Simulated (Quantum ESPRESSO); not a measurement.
Field gradients of Li$_{3}$SbS$_{4}$ from a PBE PAW density (pw.x of a modified build of Quantum ESPRESSO, JTH datasets) with the all-electron reconstruction of Petrilli and co-workers. The input of pw.x:

```
&CONTROL
  calculation = 'scf'
  prefix = 'x'
  pseudo_dir = './pseudo'
  outdir = './out'
  tprnfor = .true.
/
&SYSTEM
  ibrav = 0
  nat = 8
  ntyp = 3
  ecutwfc = 40
  ecutrho = 160
  occupations = 'fixed'
  nbnd = 28
/
&ELECTRONS
  conv_thr = 1e-11
/
ATOMIC_SPECIES
Li 6.940 Li.GGA_PBE-JTH.UPF
Sb 121.760 Sb.GGA_PBE-JTH.UPF
S 32.060 S.GGA_PBE-JTH.UPF
CELL_PARAMETERS angstrom
   -2.813890000000     2.813890000000     5.471540000000
    2.813890000000    -2.813890000000     5.471540000000
    2.813890000000     2.813890000000    -5.471540000000
ATOMIC_POSITIONS crystal
Li     0.500000000000     0.500000000000     0.000000000000
Li     0.750000000000     0.250000000000     0.500000000000
Li     0.250000000000     0.750000000000     0.500000000000
Sb     0.000000000000     0.000000000000     0.000000000000
S      0.634870000000     0.114610000000     0.000000000000
S      0.885390000000     0.885390000000     0.520260000000
S      0.114610000000     0.634870000000     0.000000000000
S      0.365130000000     0.365130000000     0.479740000000
K_POINTS automatic
6 6 6 0 0 0
```
Geometry: a computed entry of the Materials Project; it was not checked against measured cells. It is Li3SbS4 in I-42m; whether this form has been observed was not checked. Stability against distortions was not tested. Forces on the atoms reach 0.13 eV/Å at this level.

Vzz is the sum of three terms, each taken along its main axis: the smooth valence density, the ions (nucleus and frozen core) with the augmentation charges of all other spheres, and the all-electron minus smooth density in the atom's own sphere. The split hangs on the datasets.  Cores are frozen. Against all-electron runs on small test molecules, this scheme's |Vzz| missed by −3 % on S.

| site | smooth valence density | ions and other spheres | own sphere | Vzz (a.u.) |
|---|---|---|---|---|
| S (atoms 5, 6, 7, 8) | 0.051 | 0.110 | ___ | ___ |

Task: Some entries are withheld; supply them.

Result: 
- S (atoms 5, 6, 7, 8), own sphere: 1.897
- S (atoms 5, 6, 7, 8), Vzz (a.u.): 2.059
